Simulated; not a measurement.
## Which starts lead to the lowest DyRh2 cell?

All numbers below come from DFT PBE, scalar-relativistic, plane waves, PAW, and for the lanthanide a 4f-in-core norm-conserving potential. Each cell gets a short relaxation within its symmetry: 630 eV, a coarse mesh through Γ, smearing of 0.2 eV, at most 16 steps to 0.08 eV/Å and 0.8 GPa. No spin polarisation. Energies are free energies per atom, good to about 0.1 eV/atom between metallic cells, end volumes are rough, and groups of ends are read at 0.1 Å.

The candidates are structure types from databases with the species swapped and random cells on Wyckoff sites, with guessed sizes.

| # | made from | sites | V start (Å³/atom) |
| --- | --- | --- | --- |
| 1 | random sites (Cmce) | Dy 4a; Rh 8e | 17.7 |
| 2 | ScNi2 cell (Fd-3m) | Dy 8a; Rh 16d | 18.8 |
| 3 | random sites (Pmna) | Dy 2a; Rh 4h | 17.2 |
| 4 | random sites (P6/mmm) | Dy 2d; Rh 4h | 18.9 |
| 5 | HfH2 cell (I4/mmm) | Dy 2a; Rh 4d | 14.3 |
| 6 | random sites (P4/mmm) | Dy 1b; Rh 2h | 19.8 |
| 7 | CeNi2 cell (Fd-3m) | Dy 8b; Rh 16c | 16.5 |
| 8 | TmAu2 cell (I4/mmm) | Dy 2a; Rh 4e | 16.2 |
| 9 | TiS2 cell (C2/m) | Dy 2a; Rh 4i | 23.5 |
| 10 | Ca2N cell (R-3m) | Dy 3a; Rh 6c | 19.9 |
| 11 | random sites (P4/m) | Dy 1b, 1a; Rh 4j | 18.7 |
| 12 | random sites (P6/mmm) | Dy 1b; Rh 2e | 19.1 |
| 13 | random sites (Cmmm) | Dy 2a; Rh 4f | 19.6 |
| 14 | random sites (Pm) | Dy 1a; Rh 1b, 1a | 20.8 |
| 15 | random sites (Cmmm) | Dy 2d; Rh 4j | 20.2 |
| 16 | Ti2N cell (P4_2/mnm) | Dy 2a; Rh 4f | 16.8 |
| 17 | TbH2 cell (Fm-3m) | Dy 4a; Rh 8c | 15.1 |
| 18 | random sites (P6_3mc) | Dy 2b; Rh 2a, 2b | 19.4 |
| 19 | random sites (Pm) | Dy 1b; Rh 2c | 19.3 |
| 20 | random sites (Cmmm) | Dy 2a; Rh 4k | 21.5 |
| 21 | random sites (Pmmm) | Dy 1c, 1e; Rh 2s, 1f, 1d | 17.3 |
| 22 | random sites (I4_1/amd) | Dy 4a; Rh 8e | 21.6 |
| 23 | random sites (I4/mmm) | Dy 2b; Rh 4d | 21.4 |

Problem. Rank the ends, and say which starts fall together.

Solution. The lowest end has space group Fd-3m (No. 227) and 17.8 Å³/atom; candidates 2 and 7 both fall into it. The lowest start before relaxing, candidate 2, is one of them.

| # | E start (eV/atom) | E end (eV/atom) | end group | V end (Å³/atom) | finished | same end as |
| --- | --- | --- | --- | --- | --- | --- |
| 2 | 0.03 | 0.00 | Fd-3m | 17.8 | yes | - |
| 7 | 0.05 | 0.00 | Fd-3m | 17.8 | yes | 2 |
| 18 | 0.62 | 0.20 | P6_3/mmc | 17.6 | yes | - |
| 1 | 1.03 | 0.31 | Cmce | 19.8 | yes | - |
| 8 | 0.50 | 0.39 | I4/mmm | 18.1 | yes | - |
| 13 | 1.96 | 0.46 | Cmmm | 20.4 | yes | - |
| 14 | 1.67 | 0.47 | Amm2 | 19.0 | yes | - |
| 23 | 0.54 | 0.49 | I4/mmm | 20.8 | yes | - |
| 22 | 2.15 | 0.61 | I4_1/amd | 19.0 | yes | - |
| 3 | 2.93 | 0.69 | P4/mmm | 20.6 | yes | - |
| 10 | 2.64 | 0.69 | R-3m | 18.6 | yes | - |
| 6 | 2.15 | 0.76 | P4/mmm | 20.8 | yes | 3 |
| 9 | 3.02 | 0.77 | C2/m | 18.7 | stopped early | - |
| 17 | 1.54 | 0.77 | Fm-3m | 20.5 | yes | - |
| 5 | 1.94 | 0.77 | I4/mmm | 20.6 | yes | - |
| 19 | 10.03 | 0.79 | Pmmm | 21.4 | stopped early | - |
| 15 | 3.81 | 0.94 | Cmmm | 18.9 | yes | - |
| 21 | 4.64 | 1.07 | Pmmm | 22.7 | stopped early | - |
| 12 | 4.02 | 1.36 | P6/mmm | 18.5 | yes | - |
| 20 | 2.75 | 1.38 | P6/mmm | 18.7 | yes | 12 |
| 16 | 2.36 | 1.44 | P4_2/mnm | 23.1 | yes | - |
| 11 | 9.87 | 1.77 | P4/m | 30.4 | yes | - |
| 4 | 3.94 | 1.82 | P6/mmm | 23.6 | yes | - |

Energies count from the lowest end; groups are read at 0.1 Å. Cells stopped early, at the step cap or the time limit, are upper bounds. Ends are matched loosely, so a merged end can be a slightly distorted copy, and ends listed apart can be strained forms of one structure.

The runs shown took about 45 CPU minutes on AMD EPYC 7R43 64-Core Processor (Zen 3), a shared host. Some candidate types were left out of the draw beforehand, so a known form may be missing.

The lanthanide is trivalent by construction, without f bands, f moments or other valences.
